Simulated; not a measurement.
Input:

Input:
```yaml
crystal:
  lattice:
    - [-2.2268382605, 2.2268382605, 5.8542819992]
    - [2.2268382605, -2.2268382605, 5.8542819992]
    - [2.2268382605, 2.2268382605, -5.8542819992]
  atoms:
    - { symbol: Sr, position: [0.0, 0.0, 0.0] }
    - { symbol: Ge, position: [0.3920466941, 0.3920466941, 0.0] }
    - { symbol: Ge, position: [0.6079533059, 0.6079533059, 0.0] }
    - { symbol: Cd, position: [0.75, 0.25, 0.5] }
    - { symbol: Cd, position: [0.25, 0.75, 0.5] }
kpoints:
  mp_grid: { grid: [13, 13, 13] }
  band_path:
    path:
      - [[0.0, 0.0, 0.0], [0.0, 0.0, 0.5], [0.25, 0.25, 0.25], [0.0, 0.5, 0.0], [0.0, 0.0, 0.0], [0.5, 0.5, -0.5], [0.2861717967, 0.7138282033, -0.2861717967]]  # Γ-X-P-N-Γ-M-S
      - [[-0.2861717967, 0.2861717967, 0.2861717967], [0.0, 0.0, 0.0]]  # S_0-Γ
      - [[0.0, 0.0, 0.5], [-0.0723435933, 0.0723435933, 0.5]]  # X-R
      - [[0.5, 0.5, -0.0723435933], [0.5, 0.5, -0.5]]  # G-M
    npoints: 12
basis: { xc_grid: 2 }
hamiltonian:
  xc: pbesol
  pseudopotentials: { kind: paw }
scf:
  n_extra_bands: 10
  convergence: { dr2_threshold: 0.0000000001 }
  occupations: { method: gaussian, width: 0.05 }
checkpoint: { write: metal.run }
output:
  forces: true
  stress: true
  eigenvalues: true
  cutoff_correction: 700 eV
  dos:
    e_range: [-15.0, 12.0]
    de: 0.05
    nscf_kmesh: { grid: [20, 20, 20] }
    projected: { site_lists: { cell: [Cd, Ge, Sr] } }
```

Output (shortened):

```
basis.fft_grid_basis auto: the FFT boxes are laid along the combinations [[1, 0, 1], [0, 1, 1], [0, 0, 1]] of the cell's own vectors, 4.454, 4.454 and 6.648 Å …
Pseudopotential: Sr, paw, valence charge 10
Pseudopotential: Ge, paw, valence charge 14
Pseudopotential: Cd, paw, valence charge 20
Functional definition: PBEsol
Crystal: 5 atoms, lattice volume = 116.121 Å³
Basis set: ecut = 420 eV, 2315 PW (Γ), FFT grids on a1+a3, a2+a3, a3, exchange–correlation on 60×60×90 points (8 copies of the dense FFT grid, shifted against one another)
Bands: 49, of which v1, the nominal top of the filled ones, is band 39 counted from 1 (38 counted from 0)
Symmetry: 16 space group operations
Space group: I4/mmm (ITA 139), of the structure as read, at distance tolerance 4.9e-5 Å
k-points: 196 of 2197
SCF iter   1: F=—  HF=-28369.058153 eV  |F-HF|=—  |Δ(HF+E_count)|=         —  Δρ=3.95e-3  dr2=2.65e-2  ethr=1.77e-3  ⟨swp⟩=7.3  Hψ=39788  notcnv=0  defer=111
preconditioner: auto → Kerker (q_TF=auto, 2.553 Å⁻¹)
SCF iter   2: F=—  HF=-28369.056188 eV  |F-HF|=—  |Δ(HF+E_count)|=   1.96e-3  Δρ=1.88e-3  dr2=9.30e-3  ethr=3.40e-5  ⟨swp⟩=2.1  Hψ=14798  notcnv=0  defer=331
SCF iter   3: F=—  HF=-28369.054193 eV  |F-HF|=—  |Δ(HF+E_count)|=   2.00e-3  Δρ=7.91e-4  dr2=1.86e-3  ethr=1.19e-5  ⟨swp⟩=2.0  Hψ=9750  notcnv=0  defer=331
SCF iter   4: F=—  HF=-28369.053805 eV  |F-HF|=—  |Δ(HF+E_count)|=   3.89e-4  Δρ=2.28e-4  dr2=6.39e-5  ethr=2.39e-6  ⟨swp⟩=2.0  Hψ=14868  notcnv=0  defer=331
SCF iter   5: F=—  HF=-28369.053754 eV  |F-HF|=—  |Δ(HF+E_count)|=   5.01e-5  Δρ=1.18e-4  dr2=1.84e-5  ethr=8.19e-8  ⟨swp⟩=2.0  Hψ=14755  notcnv=0  defer=331
SCF iter   6: F=—  HF=-28369.053762 eV  |F-HF|=—  |Δ(HF+E_count)|=   7.81e-6  Δρ=3.26e-5  dr2=2.09e-6  ethr=2.36e-8  ⟨swp⟩=2.0  Hψ=14844  notcnv=0  defer=331
SCF iter   7: F=—  HF=-28369.053758 eV  |F-HF|=—  |Δ(HF+E_count)|=   4.10e-6  Δρ=8.75e-6  dr2=1.56e-7  ethr=2.69e-9  ⟨swp⟩=2.0  Hψ=13776  notcnv=0  defer=331
SCF iter   8: F=—  HF=-28369.053758 eV  |F-HF|=—  |Δ(HF+E_count)|=   1.76e-9  Δρ=3.32e-6  dr2=2.03e-8  ethr=1.99e-10  ⟨swp⟩=2.4  Hψ=14945  notcnv=0  defer=331
SCF iter  11: F=-28369.053758 eV  HF=-28369.053758 eV  |F-HF|=4.73e-11  |Δ(HF+E_count)|=  6.18e-11  Δρ=1.43e-7  dr2=4.36e-11  ethr=1.00e-12  ⟨swp⟩=10.5  Hψ=39525  notcnv=0
SCF 1 converged in 11 iterations: F = -28369.053758 eV  dr2 = 4.36e-11
NSCF: frozen V_eff on 112 k-points
NSCF: frozen V_eff on 641 k-points
SCF converged after 11 iterations
Free energy (F): -28369.053758 eV
Harris-Foulkes:  -28369.053758 eV  (|F-HF|=4.73e-11)
Internal energy: -28369.051224 eV  (E = F + TS)
E sigma→0 (E₀):  -28369.052491 eV
Entropy (-TS):   -0.002535 eV (-0.507 meV/atom)
Estimated correction to a cutoff of 700 eV: -0.005895 eV
Fermi energy:    11.559049 eV
--- Per-component energies (eV) ---
  E_band       = -1193.192115
  E_kinetic    = 1478.438704
  E_local      = -12692.836912  (includes V_loc(G=0)·N_el)
  E_nonlocal   = 1110.795656
  E_hartree    = 5692.230315
  E_xc         = -674.751672
  E_vxc        = -736.000794  (∫ρ·V_xc dr)
  E_paw        = -14624.830326  (= ΣΔE_a)
  E_vpaw       = -1738.049337  (= ΣTr[D̂ρ^β])
  E_aug_tail   = 0.000638  (compensation charges beyond the density's cutoff)
  E_ewald      = -8660.751766
  E_core_change = 2.654139  (= ΣΔE_core)
  E_smearing   = -0.002535  (= −TS)
  E_closure    = 0.000000  (closes the sum)
  Σ components = -28369.053758   (vs F -28369.053758, Δ=0.00e0)
  [band-id]    e_kinetic+e_local+e_nonlocal+2·e_hartree+e_vxc+e_vpaw+e_augmentation_tail = -1193.191415   (vs E_band -1193.192115, Δ=7.01e-4)
--- Forces (eV/Å), atoms counted from 1 ---
  atom   1  Sr     0.00000000     0.00000000     0.00000000
  atom   2  Ge     0.00000000     0.00000000    -0.00025629
  atom   3  Ge     0.00000000     0.00000000     0.00025629
  atom   4  Cd     0.00000000     0.00000000     0.00000000
  atom   5  Cd     0.00000000     0.00000000     0.00000000
  max |Σ_I F_I| component: 1.73e-18 eV/Å
--- Stress (GPa, compression-positive) ---
       -0.002748       0.000000       0.000000
        0.000000      -0.002748       0.000000
        0.000000       0.000000      -0.000699
  P = ⅓ Tr σ = -0.0021 GPa (-0.021 kbar)
--- Band table (eV; the first three rows and the last of 196) ---
  k-point 0: bands = ["-91.4745", "-91.4728", "-52.5707", "-52.5707", "-52.5546", "-52.5546", "-52.5404", "-52.5377", "-24.1531", "-13.0839", "-13.0068", "-13.0068", "-12.9361", "-12.9361", "-12.9288", "-12.9259", "-12.9206", "-12.9161", "-12.8998", …
  k-point 1: bands = ["-91.4744", "-91.4729", "-52.5708", "-52.5698", "-52.5556", "-52.5546", "-52.5403", "-52.5377", "-24.1527", "-13.0838", "-13.0068", "-13.0068", "-12.9361", "-12.9361", "-12.9287", "-12.9260", "-12.9205", "-12.9162", "-12.8997", …
  k-point 2: bands = ["-91.4743", "-91.4730", "-52.5710", "-52.5670", "-52.5584", "-52.5544", "-52.5401", "-52.5380", "-24.1517", "-13.0837", "-13.0070", "-13.0069", "-12.9363", "-12.9360", "-12.9283", "-12.9262", "-12.9200", "-12.9164", "-12.8994", …
  k-point 195: bands = ["-91.4745", "-91.4729", "-52.5705", "-52.5705", "-52.5549", "-52.5549", "-52.5403", "-52.5377", "-24.1528", "-13.0839", "-13.0072", "-13.0072", "-12.9357", "-12.9357", "-12.9295", "-12.9252", "-12.9197", "-12.9169", "-12.8996", …
```

Cost: around 5 core-minutes (rough) on shared cores.

The workflow started from an entry of the Crystallography Open Database (COD). Its standing as an ambient phase is unchecked. The cell was relaxed with PBEsol under the symmetry of its start; whether a distortion lowers the energy is not shown. Scalar-relativistic: spin–orbit coupling is off unless named, which matters more the heavier the elements.

Potentials: the later of the program's two PAW sets.

The program is a plane-wave DFT code.
